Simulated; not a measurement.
PtS in space group P4_2/mmc (No. 131; Pt on 2c, S on 2e), a = 3.5319 Å, b = 3.5319 Å, c = 6.1115 Å, α = 90.00°, β = 90.00°, γ = 90.00°.

Relaxed with PBE.

Question: Which orbitals make up the states near the band edges in PBE in a plane-wave PAW code?

Answer: Top 1 eV of the valence band: Pt 5d 64 %, S 3p 26 %, Pt 6s 8 %. Bottom 1 eV of the conduction band: Pt 5d 50 %, S 3p 29 %, S 3s 14 %, outside the projected shells 5 %. Projections are on Löwdin-orthogonalised atomic valence shells; empty p or d shells of many metals are not among them.

Question: Tabulate the density of states.

Answer: States/eV per cell of 4 atoms, in 0.25 eV bins, energy from the valence-band maximum.

| E (eV) | total | Pt 5d | S 3p | Pt 6s |
|---|---|---|---|---|
| -7.85 | 0.46 | 0.12 | 0.27 | 0.06 |
| -7.60 | 0.70 | 0.19 | 0.41 | 0.08 |
| -7.35 | 1.23 | 0.37 | 0.70 | 0.12 |
| -7.10 | 2.10 | 0.75 | 1.13 | 0.17 |
| -6.85 | 2.53 | 0.70 | 1.45 | 0.33 |
| -6.60 | 2.77 | 0.76 | 1.60 | 0.36 |
| -6.35 | 3.11 | 1.13 | 1.63 | 0.28 |
| -6.10 | 5.76 | 3.02 | 2.56 | 0.09 |
| -5.85 | 3.54 | 1.68 | 1.73 | 0.05 |
| -5.60 | 2.18 | 0.79 | 1.25 | 0.05 |
| -5.35 | 2.60 | 0.89 | 1.51 | 0.09 |
| -5.10 | 3.77 | 1.18 | 2.42 | 0.05 |
| -4.85 | 2.50 | 0.88 | 1.50 | 0.05 |
| -4.60 | 2.48 | 0.99 | 1.35 | 0.06 |
| -4.35 | 2.06 | 0.87 | 1.07 | 0.05 |
| -4.10 | 2.34 | 0.98 | 1.22 | 0.04 |
| -3.85 | 2.73 | 1.12 | 1.45 | 0.03 |
| -3.60 | 2.29 | 0.99 | 1.18 | 0.02 |
| -3.35 | 1.77 | 0.90 | 0.81 | 0.01 |
| -3.10 | 1.17 | 0.85 | 0.28 | 0.01 |
| -2.85 | 4.15 | 3.61 | 0.35 | 0.11 |
| -2.60 | 8.40 | 7.62 | 0.34 | 0.29 |
| -2.35 | 8.56 | 7.95 | 0.25 | 0.21 |
| -2.10 | 9.91 | 8.94 | 0.52 | 0.20 |
| -1.85 | 5.89 | 4.74 | 0.67 | 0.33 |
| -1.60 | 5.17 | 3.68 | 0.94 | 0.41 |
| -1.35 | 5.68 | 3.78 | 1.31 | 0.45 |
| -1.10 | 5.13 | 3.06 | 1.68 | 0.25 |
| -0.85 | 4.38 | 2.63 | 1.39 | 0.26 |
| -0.60 | 3.26 | 2.09 | 0.86 | 0.24 |
| -0.35 | 2.30 | 1.65 | 0.35 | 0.26 |
| -0.10 | 0.63 | 0.47 | 0.07 | 0.09 |
| 0.15 | 0.00 | 0.00 | 0.00 | 0.00 |
| 0.40 | 0.02 | 0.01 | 0.00 | 0.00 |
| 0.65 | 0.20 | 0.13 | 0.02 | 0.00 |
| 0.90 | 0.56 | 0.30 | 0.13 | 0.01 |
| 1.15 | 1.01 | 0.49 | 0.31 | 0.02 |
| 1.40 | 1.84 | 0.85 | 0.63 | 0.03 |
| 1.65 | 1.83 | 0.77 | 0.69 | 0.05 |
| 1.90 | 2.41 | 0.87 | 0.93 | 0.11 |
| 2.15 | 1.91 | 0.69 | 0.83 | 0.04 |
| 2.40 | 2.27 | 0.72 | 1.03 | 0.06 |
| 2.65 | 2.48 | 0.74 | 1.18 | 0.06 |
| 2.90 | 1.82 | 0.53 | 0.89 | 0.05 |
| 3.15 | 1.05 | 0.25 | 0.44 | 0.06 |
| 3.40 | 0.94 | 0.15 | 0.29 | 0.08 |
| 3.65 | 0.87 | 0.11 | 0.22 | 0.10 |
| 3.90 | 0.96 | 0.08 | 0.16 | 0.16 |
| 4.15 | 1.12 | 0.08 | 0.18 | 0.27 |
| 4.40 | 1.41 | 0.10 | 0.25 | 0.37 |
| 4.65 | 1.13 | 0.08 | 0.21 | 0.31 |
| 4.90 | 1.08 | 0.08 | 0.21 | 0.33 |
| 5.15 | 1.43 | 0.10 | 0.28 | 0.49 |

The first step of the workflow began from a Materials Project structure, measured or hypothetical; the Crystallography Open Database files this formula in space group No. 131, but the cells were not matched. Whether it is the stable phase at ambient conditions was not checked. The cell was relaxed with PBE under the symmetry of its start; whether a distortion lowers the energy is not shown. No spin polarisation was allowed. Spin–orbit coupling is left out wherever it is not named.

Potentials: the later of the program's two PAW sets.
